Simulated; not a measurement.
## Polymorphs of BeCdTeSe

Computed with DFT PBE, scalar-relativistic, plane waves, PAW. Settings: cutoff 420 eV, Γ-centred meshes spaced at most about 0.3 Å⁻¹, and about 0.25 Å⁻¹ or finer for metals (2π included), Gaussian smearing. No spin polarisation.

Formation energies are uncorrected and refer to the elements' standard structures at the same level.

Temperature and zero-point effects are left out. Larger cells and other orderings weren't all tried, so the list isn't exhaustive. For metals, differences of a few meV/atom aren't resolved. No dispersion correction is applied, so the spacing and binding between layers, chains or molecules are poorly described (P4/nmm, P3m1 at 27.4 Å³/atom, P3m1 at 23.8 Å³/atom, P6mm), and this can change margins and order among such cells. Spin–orbit coupling, which can matter for Te, is left out. Kohn–Sham gaps at this level usually fall short of measured ones. The missing spin–orbit coupling can work the other way here. The zero gap of P4/mmm at 23.1 Å³/atom may come from the functional, which often closes small gaps. The reference forms of Se and Te are held partly by dispersion forces, which this level lacks.

Invented guesses were relaxed alike, and ends that match in structure were merged. ΔE counts from the first row. Coordination counts Se or Te atoms around Be and Cd (for each partner element, those within 1.25 times its shortest distance or 1.15 times the sum of covalent radii, where it is the nearest in units of that sum or under 1.3; a plus sign parts groups by distance over the sum of covalent radii; the shortest distance is added where it exceeds 1.18 times the sum of covalent radii). The ends were matched against large subsets of the Crystallography Open Database and the Materials Project, so a missing match doesn't prove that a structure is unreported.

```tsv
#	reached from	type and space group	atoms	Å³/atom	coordination	ΔE (meV/atom)	gap on mesh (eV)	in databases
1	EuCuSeF type (P4/nmm)	P4/nmm (No. 129)	8	30.3	Be 4, Cd 4	0	0.74	no match
2	SrGaGeH type (P3m1)	P3m1 (No. 156)	4	27.4	Be 4, Cd 3+3	193	0.47	no match
3	SrGaSiH type (P3m1)	P3m1 (No. 156)	4	23.8	Be 3, Cd 3	243	0.00	no match
4	SnTePbSe type (P4/mmm)	P4/mmm (No. 123)	4	22.9	Be 4, Cd 4	520	0.00	no match
5	random cell	P6mm (No. 183)	4	26.9	Be 1, Cd 1	713	0.00	no match
6	PrSmSeS type (P4/mmm)	P4/mmm (No. 123)	4	23.1	Be 2 from 2.8 Å, Cd 2	715	0.00	no match
7	random cell	P4/mmm (No. 123)	4	23.6	Be 2 from 2.9 Å, Cd 2	771	0.00	no match
```

The lowest: Space group P4/nmm (No. 129), tetragonal, a = 4.199 Å, c = 13.743 Å. Be is surrounded by 4 Se at 2.38 Å and 4 Be at 2.97 Å; Cd has 4 Te at 2.88 Å and 4 Cd at 2.97 Å; Te has 4 Cd at 2.88 Å; Se is surrounded by 4 Be at 2.38 Å. Its energy over the elements is −0.325 eV/atom. It lies below the elements, which doesn't yet make it stable against other compounds or structures. An observed structure of this formula, if there is one, may be missing.

```cif
data_structure
_symmetry_space_group_name_H-M 'P4/nmm:1'
_symmetry_Int_Tables_number 129
_cell_length_a 4.1988
_cell_length_b 4.1988
_cell_length_c 13.7434
_cell_angle_alpha 90.000
_cell_angle_beta 90.000
_cell_angle_gamma 90.000
_cell_volume 242.30
loop_
_atom_site_label
_atom_site_type_symbol
_atom_site_symmetry_multiplicity
_atom_site_Wyckoff_symbol
_atom_site_fract_x
_atom_site_fract_y
_atom_site_fract_z
_atom_site_occupancy
Be1 Be 2 a 0.50000 0.50000 0.00000 1
Cd1 Cd 2 b 0.00000 0.00000 0.50000 1
Te1 Te 2 c 0.00000 0.50000 0.64311 1
Se1 Se 2 c 0.50000 0.00000 0.91894 1
```

The second: Space group P3m1 (No. 156), trigonal, a = 4.167 Å, c = 7.293 Å. Be has 3 Se at 2.53 Å, 1 Te at 2.68 Å and 3 Cd at 2.76 Å; around Cd lie 3 Te at 2.75 Å, 3 Be at 2.76 Å and 3 Se at 3.22 Å; Te has 1 Be at 2.68 Å and 3 Cd at 2.75 Å; Se has 3 Be at 2.53 Å and 3 Cd at 3.22 Å. Counting Se or Te atoms around Be and Cd, the first has Be 4, Cd 4 and the second has Be 4, Cd 3+3. Cells relaxed within their symmetry can be saddle points.

```
Be Cd Te Se
1.0
     4.16703    0.00000    0.00000
    -2.08352    3.60876    0.00000
     0.00000    0.00000    7.29260
Be Cd Te Se
1 1 1 1
Direct
  0.00000 0.00000 0.08724
  0.66667 0.33333 0.90208
  0.00000 0.00000 0.71982
  0.33333 0.66667 0.19646
```

Some candidate types were left out of the draw beforehand, so a known form may be missing.
